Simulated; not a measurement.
RuPt2: competing structures

Method: DFT PBE, scalar-relativistic, plane waves, PAW. Settings: cutoff 420 eV, Γ-centred meshes spaced at most about 0.3 Å⁻¹, and about 0.25 Å⁻¹ or finer for metals (2π included), Gaussian smearing. Spin is collinear in cells that carry moments; the others ran without spin or lost their moments.

Energies over the elements count from the elements' standard structures at the same level, with no fitted energy shifts.

These are static total energies at zero pressure. Only the structures computed here compete, so a lower one can exist. Spin–orbit coupling, which can matter for Pt, is left out. Another magnetic order may lie lower.

Invented guesses were relaxed alike, and ends that match in structure, energy and magnetic state were merged. ΔE counts from the first row. Coordination counts all near atoms (those within 1.25 times the shortest distance at each site; a plus sign parts nearer from farther groups; a slash parts the counts of unlike sites). The ends were matched against large subsets of the Crystallography Open Database and the Materials Project, so a missing match doesn't prove that a structure is unreported.

```json
{"#": "1", "reached from": "TaSe2 type (P6_3/mmc)", "type and space group": "P6_3/mmc (No. 194)", "atoms": "6", "Å³/atom": "15.0", "coordination": "Ru 12, Pt 12", "ΔE (meV/atom)": "0", "gap on mesh (eV)": "0.00", "moments": "none", "in databases": "no match", "checks": "no imaginary mode at Γ (other wave vectors untested)"}
{"#": "2", "reached from": "TmSi2 type (P6/mmm)", "type and space group": "P6/mmm (No. 191)", "atoms": "3", "Å³/atom": "15.4", "coordination": "Ru 14, Pt 11", "ΔE (meV/atom)": "193", "gap on mesh (eV)": "0.00", "moments": "parallel, 0.8 μB", "in databases": "no match", "checks": "-"}
{"#": "3", "reached from": "random cell", "type and space group": "P6/mmm (No. 191)", "atoms": "3", "Å³/atom": "16.3", "coordination": "Ru 8, Pt 8", "ΔE (meV/atom)": "312", "gap on mesh (eV)": "0.00", "moments": "none", "in databases": "no match", "checks": "-"}
{"#": "4", "reached from": "Cu2Se type (F-43m)", "type and space group": "F-43m (No. 216)", "atoms": "3", "Å³/atom": "17.9", "coordination": "Ru 4+6, Pt 8/4+6", "ΔE (meV/atom)": "539", "gap on mesh (eV)": "0.00", "moments": "none", "in databases": "no match", "checks": "-"}
```

The lowest: Space group P6_3/mmc (No. 194), hexagonal, a = 2.776 Å, c = 13.515 Å. Ru has 6 Pt at 2.71 Å and 6 Ru at 2.78 Å; around Pt lie 3 Ru at 2.71 Å and 9 Pt at 2.78–2.87 Å. Its energy over the elements is +0.04 eV/atom. A positive value: parting into the elements would lower its energy. An observed structure of this formula, if there is one, may be missing.

```
Ru Pt
1.0
     2.77644    0.00000    0.00000
    -1.38822    2.40447    0.00000
     0.00000    0.00000   13.51521
Ru Pt
2 4
Direct
  0.00000 0.00000 0.25000
  0.00000 0.00000 0.75000
  0.33333 0.66667 0.08795
  0.66667 0.33333 0.58795
  0.33333 0.66667 0.41205
  0.66667 0.33333 0.91205
```

The second: Space group P6/mmm (No. 191), hexagonal, a = 4.477 Å, c = 2.667 Å. Pt is surrounded by 5 Pt at 2.58–2.67 Å and 6 Ru at 2.91 Å; Ru has 2 Ru at 2.67 Å and 12 Pt at 2.91 Å. Counting all near atoms, the first has Ru 12, Pt 12 and the second has Ru 14, Pt 11. Shaken at random and relaxed again, row 1 came back. Cells without such a test can be saddle points.

```
Pt Ru
1.0
     4.47690    0.00000    0.00000
    -2.23845    3.87711    0.00000
     0.00000    0.00000    2.66691
Pt Ru
2 1
Direct
  0.33333 0.66667 0.50000
  0.66667 0.33333 0.50000
  0.00000 0.00000 0.00000
```

Some candidate types were left out of the draw beforehand, so a known form may be missing.
